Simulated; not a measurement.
# Zn2SeS: balancing the decomposition

These are results of DFT PBE, scalar-relativistic, plane waves, PAW, not measurements. All cells share a 420 eV cutoff and Γ-centred k meshes spaced at most about 0.3 Å⁻¹ (about 0.25 or finer for metals, 2π included). No spin polarisation.

Energies over the elements count from the elements' standard structures at the same level, with no fitted energy shifts.

Temperature and zero-point effects are left out. No dispersion correction is applied, so the spacing and binding between layers, chains or molecules are poorly described (Zn2SeS Immm). The reference forms of S and Se are held partly by dispersion forces, which this level lacks.

A trial structure of Zn2SeS (reached from: random cell; relaxed: space group Immm (No. 71), a = 3.483 Å, b = 6.977 Å, c = 8.878 Å) has a formation energy of -0.218 eV/atom. At its composition the lowest mixture among the elements and 5 reference phases computed alike (others may be missing) consists of these:

```csv
phase,source,ΔE_f (eV/atom)
ZnS (F-43m),COD,-0.822
ZnSe (F-43m),Materials Project,-0.713
```

Task: Write the balanced decomposition and find its energy per atom, per formula unit and per mole of formula units.

Result: Balancing Zn, Se and S gives Zn2SeS → ZnS + ZnSe. The left side holds 4 atoms, and the products take 2/4 (ZnS) and 2/4 (ZnSe) of them. The mixture therefore lies at 2/4 × (-0.822) + 2/4 × (-0.713) = -0.768 eV/atom. The reaction energy is -0.768 − (-0.218) = -0.550 eV/atom. Times 4 atoms that is -2.200 eV per Zn2SeS, and times 96.485 it is -212 kJ per mole of Zn2SeS. Decomposition is downhill, so the trial structure is unstable against this mixture.
